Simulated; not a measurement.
A geometry of BaTiO₃ away from equilibrium: step 3 of the relaxation of a relaxed BaTiO3 cell, doubled along one cell vector, shaken by Gaussian noise of σ = 0.08 Å a coordinate. Method: PBEsol (plane waves to 420 eV, PAW, scalar-relativistic). Γ-centred k-mesh 6×3×6 on the run's cell (coarser than for final values), Fermi–Dirac smearing 0.05 eV.

```xyz
10
Lattice="3.9407 -0.0003 -0.0010 -0.0007 7.8914 -0.0002 -0.0010 -0.0001 3.9483" Properties=species:S:1:pos:R:3 pbc="T T T"
Ba     1.9794     1.9622     1.9797
Ba     1.9732     5.9194     1.9861
Ti     0.0215     0.0024    -0.0049
Ti    -0.0150     3.9370    -0.0142
O      0.0348     1.9718     0.0459
O      0.0174     5.9165     0.0236
O      0.0192    -0.0039     2.0055
O      0.0006     3.9509     1.9992
O      1.9835     0.0101     0.0169
O      2.0004     3.9359    -0.0045
```

Problem. Give the Cartesian forces on all atoms (eV/Å).

Solution. 
| atom | Fx | Fy | Fz |
|---|---|---|---|
| Ba1 | 0.02 | 0.10 | 0.01 |
| Ba2 | 0.04 | -0.06 | -0.05 |
| Ti3 | -0.03 | -0.14 | -0.05 |
| Ti4 | -0.04 | 0.13 | -0.03 |
| O5 | -0.09 | -0.03 | -0.13 |
| O6 | 0.02 | 0.07 | 0.02 |
| O7 | -0.05 | 0.04 | 0.04 |
| O8 | 0.13 | -0.07 | 0.02 |
| O9 | 0.06 | -0.05 | 0.03 |
| O10 | -0.05 | 0.02 | 0.13 |

Problem. What is the pressure?

Solution. +3.9 GPa, compression positive.

Problem. How far above the relaxed end point is this geometry?

Solution. 0.01 eV/atom; the path ends in R3m (No. 160).

No spin polarisation in the result.

Of the parent cell (Pm-3m (No. 221)): This is a high-temperature form of BaTiO3; at low temperature it distorts.

The first start was generated by placing the elements on the sites of a structure type. A measured structure of BaTiO3 has the same space group, R3m (No. 160); the sites were not compared with it. Another known form has space group No. 99.
